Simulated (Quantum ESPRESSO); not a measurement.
LaAlH6, space group R-3m (No. 166):

```xyz
8
Lattice="3.2417 1.8716 2.1181 -3.2417 1.8716 2.1181 0.0000 -3.7432 2.1181" Properties=species:S:1:pos:R:3 pbc="T T T"
La     0.0000     0.0000     3.1772
Al     0.0000     0.0000     0.0000
H      2.0919     1.2078     3.2337
H     -2.0919    -1.2078     3.1206
H     -2.0919     1.2078     3.2337
H      2.0919    -1.2078     3.1206
H      0.0000    -2.4156     3.2337
H      0.0000     2.4156     3.1206
```
The cell was made here from a computed Materials Project entry: strained by +1 % along the unique axis and by -0.5 % across it, atoms relaxed (PBE without dispersion, pw.x of a modified build of Quantum ESPRESSO, symmetry kept). The parent is LaAlH6 in R-3m; whether this form has been observed was not checked. Stability against distortions was not tested. The run has no spin polarisation.

| site | Wyckoff letter | site symmetry |
|---|---|---|
| La | b | -3m |
| Al | a | -3m |
| H | h | m |

Cores are frozen. Against all-electron runs on small test molecules, this scheme's |Vzz| missed by −7 % on Al, −3 to +1 % on H. La had no test against all-electron runs. Spin–orbit coupling is left out, a limit on La.

Where does symmetry force the field gradient to vanish or to be axial, and what does a PBE PAW density (pw.x of Quantum ESPRESSO, JTH datasets) with the all-electron reconstruction of Petrilli and co-workers give?


```tsv
site	by symmetry	Vzz (a.u.)	η_Q
La	axial, η = 0 (an axis of order 3 or more)	0.231	0.00
Al	axial, η = 0 (an axis of order 3 or more)	-0.205	0.00
H	η is free	0.068	0.68
```
